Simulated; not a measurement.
InP in space group P6_3mc (No. 186; In on 2b, P on 2b, In on 2a, P on 2a) at seven volumes, PBEsol in a plane-wave PAW code, shape and atoms relaxed at each. One row is withheld.

```csv
V (Å³/atom),P (GPa),gap on the k-mesh (eV)
23.097,7.81,1.10
23.859,4.76,0.93
24.620,2.18,0.77
25.382,0.00,0.60
26.143,?,?
26.904,-3.39,0.28
27.666,-4.70,0.14
```

**Question.** Fit the shown pressures and predict the withheld one.

**Answer.** P = (3/2)B₀(x^(7/2) − x^(5/2))[1 + (3/4)(B′ − 4)(x − 1)] with x = (V₀/V)^(2/3). Least squares on the six rows gives V₀ = 25.383 Å³/atom, B₀ = 66.6 GPa, B′ = 4.61. At V = 26.143, x = 0.9805 and P = -1.84 GPa. The run itself gave -1.84 GPa.

**Question.** Do the same for the gap.

**Answer.** A parabola in y = ln(V/V₀) gives E_g = 0.60 + (-5.4)y + (-1)y² eV; at y = 0.0295 that is 0.44 eV. The run gave 0.44 eV.

The start of the workflow was typed in or built on a structure type; the Crystallography Open Database copy checked does not list it. It is not the phase usual at ambient conditions (space group No. 216). Symmetry was held in the PBEsol relaxation; whether a distortion lowers the energy is not shown. Scalar-relativistic: spin–orbit coupling is off unless named, which matters more the heavier the elements.

Potentials: the earlier of the program's two PAW sets. The files were generated under PBE; for other functionals the program regenerates the frozen cores, and for LDA and PBEsol the local potential too.
